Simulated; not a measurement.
SiO₂:
Space group Ama2 (No. 40); a = 8.253 Å, b = 8.763 Å, c = 4.958 Å, α = 90.00°, β = 90.00°, γ = 90.00°

```csv
atom,site,symmetry,x,y,z
Si,8c,1,0.0626,0.3355,0.0045
O,4a,..2,0.0000,0.0000,0.6037
O,8c,1,0.0431,0.2161,0.2482
O,4b,m..,0.7500,0.1572,0.4180
```
(The calculation used a cell of 12 atoms; values per cell refer to that cell.)

Relaxed at zero pressure with LDA (plane waves, PAW).

Q: The volume is lowered by 9 % and shape and atoms relax at that volume. What pressure results, and how do the axes share the change?

A: 2.3 GPa; a -2.3 %, b -2.6 %, c -4.4 %; the energy rises by 9 meV/atom.

Q: The gap sampled on the k-mesh is 5.63 eV before. And after?

A: 5.89 eV.

Q: Give the new structure.

A: 
Space group Ama2 (No. 40); a = 8.064 Å, b = 8.533 Å, c = 4.742 Å, α = β = γ = 90.00°

| atom | site | symmetry | x | y | z |
|---|---|---|---|---|---|
| Si | 8c | 1 | 0.0631 | 0.3374 | 0.0046 |
| O | 4a | ..2 | 0.0000 | 0.0000 | 0.6390 |
| O | 8c | 1 | 0.0562 | 0.2047 | 0.2443 |
| O | 4b | m.. | 0.7500 | 0.1491 | 0.3904 |

The relaxation held the space group; no other phase was compared at this pressure, and no phonons were computed for the compressed cell.

The workflow started from a Materials Project entry (that database holds measured and hypothetical structures alike); the Crystallography Open Database copy checked does not list it. It is not quartz, the stable phase at ambient conditions (space group No. 152 or 154). The LDA relaxation kept the symmetry of its start; phonons of the uncompressed cell on a q-mesh show no instability.

Potentials: the later of the program's two PAW sets.
